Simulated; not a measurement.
MgSc$_{3}$N (anti-perovskite, space group No. 221) under volume change, DFT-PBE with PAW potentials, scaled uniformly.

| V (Å³/atom) | E − E(relaxed) (meV/atom) | P (GPa) |
|---|---|---|
| 16.830 | 49.3 | 10.19 |
| 17.385 | 20.8 | 6.32 |
| 17.939 | 4.9 | 2.93 |
| 18.494 | 0.0 | -0.01 |
| 19.049 | 4.5 | -2.54 |
| 19.604 | 17.2 | -4.72 |
| 20.159 | 36.9 | -6.60 |

**Question.** What does a third-order Birch–Murnaghan fit give for V₀, B₀ and B′?

**Answer.** V₀ = 18.49 Å³/atom, B₀ = 90.4 GPa, B′ = 3.8.

Space group Pm-3m (anti-perovskite). The start of the workflow was typed in or built on a structure type; neither database checked (COD, Materials Project) lists it. Its standing as an ambient phase is unchecked. Symmetry was held in the PBE relaxation; its stability against distortions is not shown here. The run is not spin-polarised. The volume moved by 18 % from the start of the relaxation.

Potentials: the earlier of the program's two PAW sets.
